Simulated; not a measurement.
P:
```xyz
8
Lattice="3.2894 0.0000 0.0000 0.0000 4.5496 0.0000 0.0000 0.0000 42.0000" Properties=species:S:1:pos:R:3 pbc="T T F"
P      0.0000     3.0108    19.2822
P      1.6447     1.5388    19.2822
P      0.0000     3.8156    17.1879
P      1.6447     0.7339    17.1879
P      0.0000     0.7339    24.8121
P      1.6447     3.8156    24.8121
P      0.0000     1.5388    22.7178
P      1.6447     3.0108    22.7178
```
The layer is periodic in x and y and isolated along z.

Relaxed with r²SCAN+D4. r²SCAN+D4 in a plane-wave PAW code gives a gap of 0.25 eV.

Task: What gap does HSE06 give on the same cell (PAW)?

Result: 0.70 eV, 0.45 eV more. The hybrid was solved on a coarser mesh and at special points; its gap is the smallest among all of these.

```json
[
 {"k": "Γ", "v1 r²SCAN+D4": "0.00", "c1 r²SCAN+D4": "0.25", "v1 HSE06": "0.00", "c1 HSE06": "0.70"},
 {"k": "X", "v1 r²SCAN+D4": "-2.18", "c1 r²SCAN+D4": "1.14", "v1 HSE06": "[?]", "c1 HSE06": "[?]"},
 {"k": "S", "v1 r²SCAN+D4": "-1.54", "c1 r²SCAN+D4": "1.89", "v1 HSE06": "[?]", "c1 HSE06": "[?]"},
 {"k": "Y", "v1 r²SCAN+D4": "-1.27", "c1 r²SCAN+D4": "1.86", "v1 HSE06": "[?]", "c1 HSE06": "[?]"}
]
```

Task: Top valence (v1) and lowest conduction level (c1) in eV from each method's valence maximum (which need not be a listed point): supply the withheld HSE06 values.

Result: 
- X, v1 HSE06: -2.29
- X, c1 HSE06: 1.61
- S, v1 HSE06: -1.63
- S, c1 HSE06: 2.39
- Y, v1 HSE06: -1.31
- Y, c1 HSE06: 2.34

Cost on shared cores: the r²SCAN+D4 run (SCF on a 10×8×1 mesh, then bands and DOS) around 8 core-minutes (rough), the HSE06 run (SCF on 6×4×1, then a few points) around 17 core-minutes (rough); the tasks are unlike.

Space group Pccm (bilayer, started shifted by b/2). The layer was typed in or built on a layer type; whether it exists free-standing was not checked. Symmetry was held in the r²SCAN+D4 relaxation; its stability against distortions is not shown here.

Potentials: the later of the program's two PAW sets.
